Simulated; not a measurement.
K2LiScF6 in space group Fm-3m (No. 225; K on 8c, Li on 4b, Sc on 4a, F on 24e) at seven volumes, DFT-r²SCAN with PAW potentials, atoms relaxed in a fixed cubic cell at each. One row is withheld.

| V (Å³/atom) | P (GPa) | gap on the k-mesh (eV) |
|---|---|---|
| 12.151 | 6.29 | 7.81 |
| 12.552 | 3.80 | 7.76 |
| 12.953 | 1.72 | 7.71 |
| 13.353 | 0.01 | 7.67 |
| 13.754 | -1.40 | 7.63 |
| 14.154 | ? | ? |
| 14.555 | -3.50 | 7.58 |

Question: Fit the shown pressures and predict the withheld one.

Answer: P = (3/2)B₀(x^(7/2) − x^(5/2))[1 + (3/4)(B′ − 4)(x − 1)] with x = (V₀/V)^(2/3). Least squares on the six rows gives V₀ = 13.357 Å³/atom, B₀ = 51.5 GPa, B′ = 5.42. At V = 14.154, x = 0.9621 and P = -2.55 GPa. The run itself gave -2.56 GPa.

Question: Do the same for the gap.

Answer: A parabola in y = ln(V/V₀) gives E_g = 7.67 + (-1.3)y + (3)y² eV; at y = 0.0580 that is 7.60 eV. The run gave 7.60 eV.

The first step of the workflow began from a Materials Project structure, measured or hypothetical; the Crystallography Open Database copy checked does not list it. Whether it is the stable phase at ambient conditions was not checked. The r²SCAN relaxation kept the symmetry of its start; its stability against distortions is not shown here. No spin polarisation was allowed.

Potentials: the later of the program's two PAW sets.
